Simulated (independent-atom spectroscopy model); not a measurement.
Simulated ion backscattering from a thin film (Rutherford cross sections with L'Ecuyer screening, mean atomic weights, no energy loss or resonances); ideal resolution, and atoms about as light as the ion give no peak. Conditions: 2 MeV ⁴He ions, scattering angle 120°.

Question: Every element of the compound shows at least one peak. Which elements are present, and in what ratio?

| energy (keV) | relative intensity |
| --- | --- |
| 1683 | 40.1 |
| 1753 | 100.0 |

In this model the signal per atom, relative to the largest, is 0.601 for the peak at 1683, 1.00 for the peak at 1753.

Answer: Zr₃Ga₂. Assignments: 1683 Ga, 1753 Zr. Intensity over signal per atom gives Ga 40.1/0.601 ≈ 67, Zr 100.0/1.00 ≈ 100, in the ratio 2 : 3.
